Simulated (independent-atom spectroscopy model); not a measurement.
## Electron backscattering and penetration of Y₅Sc₅Si₆

Material: Y₅Sc₅Si₆, density 3.923 g/cm³ (from a DFT-relaxed cell). Monte Carlo simulation with 6000 electron tracks, free-atom Dirac elastic cross sections and the Joy-Luo stopping power; no straggling, secondaries or channelling.

Beam tilt 60° from the normal.

```
beam (keV)  backscatter coefficient  mean exit energy / beam energy  depth holding 99 % of tracks (nm)  median deposition depth (nm)  radius holding 90 % of exits (nm)
         3                     0.46                            0.73                                 97                            24                                 63
         7                     0.49                            0.76                                370                            94                                230
        50                     0.49                            0.78                               9900                          2700                               6300
```

Run: 2.0 s of CPU time on 1 thread of Intel(R) Xeon(R) Processor @ 2.60GHz (shared host), peak memory 0.87 GiB.
